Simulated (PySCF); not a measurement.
C2H4BFO2 (SMILES O[C@@H]1COB1F): properties at several levels of theory

**Molecular properties.** Highest occupied level: -9.46 eV (M06-2X/def2-TZVP, PySCF) [1]. Highest occupied level: -6.38 eV (PBE/def2-TZVP, PySCF) [1]. Highest occupied level: -7.96 eV (PBE0/def2-TZVP, PySCF) [1]. Orbital gap: 9.89 eV (M06-2X/def2-TZVP, PySCF) [1]. Orbital gap: 5.14 eV (PBE/def2-TZVP, PySCF) [1]. Orbital gap: 7.69 eV (PBE0/def2-TZVP, PySCF) [1].

[1] gas phase, geometry PBE0-D3(BJ)/def2-SVP.

Each value carries the errors of the level beside it; levels differ from row to row.
